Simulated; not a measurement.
Here is the system:

GaAsO4:
```
CELL_PARAMETERS angstrom
      5.11382     0.00000     0.00000
     -2.55691     4.42869     0.00000
      0.00000     0.00000    11.63307
ATOMIC_POSITIONS crystal
  Ga 0.45581 0.00000 0.33333
  Ga 0.00000 0.45581 0.66667
  Ga 0.54419 0.54419 0.00000
  As 0.45517 0.00000 0.83333
  As 0.00000 0.45517 0.16667
  As 0.54483 0.54483 0.50000
  O  0.29059 0.40088 0.12713
  O  0.59912 0.88972 0.46046
  O  0.11028 0.70941 0.79380
  O  0.40088 0.29059 0.87287
  O  0.88972 0.59912 0.53954
  O  0.70941 0.11028 0.20620
  O  0.39745 0.31081 0.38399
  O  0.68919 0.08664 0.71733
  O  0.91336 0.60255 0.05066
  O  0.31081 0.39745 0.61601
  O  0.08664 0.68919 0.28267
  O  0.60255 0.91336 0.94934
```

This is the PBE-relaxed structure.

All from plane-wave PAW PBE, unless another level is named. Estimate the band gap.

3.18 eV (indirect).

And the formation energy from the elements (no fitted shifts)?

-140 kJ/mol of atoms.

Predict the smallest direct gap on the standard path.

3.25 eV.

Give the valence-band maximum.

at K.

Predict the conduction-band minimum.

at Γ.

Space group P3_121. The workflow started from a Materials Project entry (that database holds measured and hypothetical structures alike); the Crystallography Open Database files this formula in space group No. 152, but the cells were not matched. Its standing as an ambient phase is unchecked. The PBE relaxation kept the symmetry of its start; its stability against distortions is not shown here. The references are the lowest solids computed at this level, not always the standard phases (solids in place of the gases). Scalar-relativistic: spin–orbit coupling is off unless named, which matters more the heavier the elements.

Potentials: the later of the program's two PAW sets.
